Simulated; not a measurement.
Simulated powder pattern, Cu Kα, λ = 1.54184 Å (kinematic, ideal powder, no thermal factors, no anomalous dispersion; the 30 strongest lines at most, above 1 %, up to 2θ = 90°):

```
2θ (°)  I/Imax (%)
------  ----------
38.62           26
44.90          100
65.37           57
78.58           15
82.82           18
```

The pattern belongs to a structure relaxed with r²SCAN (plane waves, PAW).

Which of these materials gives this?
A) SiO2, P3_221 (Si on 3a, O on 6c)
B) GaAs, rock salt
C) NbSi, rock salt
D) AlN, rock salt

D, AlN, rock salt

Give the lattice parameters.

a = 4.038 Å.

Space group Fm-3m (rock salt). This is a known high-pressure phase of the composition, computed here at zero pressure and temperature. The r²SCAN relaxation kept the symmetry of its start; whether a distortion lowers the energy is not shown. The volume moved by -17 % from the start of the relaxation.

Potentials: the later of the program's two PAW sets.
